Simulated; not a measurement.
Mo2C and its competing phases

Method: DFT PBE, scalar-relativistic, plane waves, PAW. Settings: cutoff 420 eV, Γ-centred meshes spaced at most about 0.3 Å⁻¹, and about 0.25 Å⁻¹ or finer for metals (2π included), Gaussian smearing. No spin polarisation.

Energies over the elements count from the elements' standard structures at the same level, with no fitted energy shifts.

These are static total energies at zero pressure. The reference form of C is held partly by dispersion forces, which this level lacks.

The competitors are the elements and 2 reference phases of this chemical system (from databases or known types: Mo2C, MoC), relaxed at the same level; other known phases may be missing.

The candidate was reached from: a relaxed cell, shaken at random and relaxed again.

```cif
data_structure
_symmetry_space_group_name_H-M 'Cm'
_symmetry_Int_Tables_number 8
_cell_length_a 10.9403
_cell_length_b 3.0224
_cell_length_c 4.5886
_cell_angle_alpha 90.000
_cell_angle_beta 99.671
_cell_angle_gamma 90.000
_cell_volume 149.57
loop_
_atom_site_label
_atom_site_type_symbol
_atom_site_symmetry_multiplicity
_atom_site_Wyckoff_symbol
_atom_site_fract_x
_atom_site_fract_y
_atom_site_fract_z
_atom_site_occupancy
Mo1 Mo 2 a 0.12176 0.00000 0.33359 1
Mo2 Mo 2 a 0.37665 0.00000 0.23535 1
Mo3 Mo 2 a 0.04588 0.50000 0.80030 1
Mo4 Mo 2 a 0.29889 0.50000 0.69830 1
C1 C 2 a 0.20011 0.00000 0.91082 1
C2 C 2 a 0.45667 0.50000 0.02164 1
```

Problem. Where does it stand against these competitors?

Solution. Not the lowest form: another structure of the same formula lies lower. Its formation energy is 0.009 eV/atom. The lowest competing phase at this composition is this:

| phase | space group | source | share of atoms | ΔE_f (eV/atom) |
| --- | --- | --- | --- | --- |
| Mo2C | Pbcn (No. 60) | Materials Project | 1.0000 | -0.140 |

The candidate lies 149 meV/atom above this phase. The candidate matches no cell in the subsets of the Crystallography Open Database and the Materials Project at hand. It is metastable at best. Whether it is a true minimum wasn't tested by phonons.
